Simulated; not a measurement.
Property card for Ce

Ce:
```xyz
1
Lattice="0.0000 2.2603 2.2603 2.2603 0.0000 2.2603 2.2603 2.2603 0.0000" Properties=species:S:1:pos:R:3 pbc="T T T"
Ce     0.0000     0.0000     0.0000
```

Space group Fm-3m (No. 225), fcc (Cu type); conventional cell a = b = c = 4.5205 Å, α = β = γ = 90.00°.

Method: the unnamed program at the LDA level (PAW). Geometry: relaxed at this level of theory. Other levels are named where they apply.

### Cell and energy

```
Quantity               Value
---------------  -----------
Volume per atom     23.09 Å³
Density          10.07 g/cm³
```

### Electronic structure

```
Quantity                                                                   Result
------------------------------------  -------------------------------------------
Electronic character                                            metallic (no gap)
Density of states at the Fermi level  1.8 states/eV per atom (mean over ±0.08 eV)
```

### Magnetism

```
Quantity                                           Value
--------------  ----------------------------------------
Magnetic order  non-magnetic (starting moments vanished)
```

### Mechanics

```
Quantity                                                                       Value
--------------------------------------------  --------------------------------------
Bulk modulus (Birch–Murnaghan fit)                                          56.6 GPa
Pressure derivative B′                                                           4.6
Elastic constants (relaxed ions, GPa)             C11 = 76.1, C12 = 45.6, C44 = 65.4
Mechanical stability                          stable (all eigenvalues of C positive)
Hill bulk and shear moduli                                         55.7 and 36.8 GPa
Young's modulus                                                             90.5 GPa
Poisson's ratio                                                                 0.23
Debye temperature from the elastic constants                                   221 K
```

Its a lies over 2 % below tabulated measurements, which for a 4f metal can also mean another valence state (as α- against γ-cerium).

Symmetry was held in the LDA relaxation. The workflow began spin-polarised and lost its moments. The volume lies over 15 % below that of the usual cell of this phase: another minimum, or an error of the functional. The 4f shell is in the valence. No Hubbard U is applied. As this level gives no gap, shear constants depend on the k-mesh and smearing (Fermi–Dirac, 0.1 eV here). Scalar-relativistic: spin–orbit coupling is off unless named, which matters more the heavier the elements.

Potentials: the later of the program's two PAW sets.
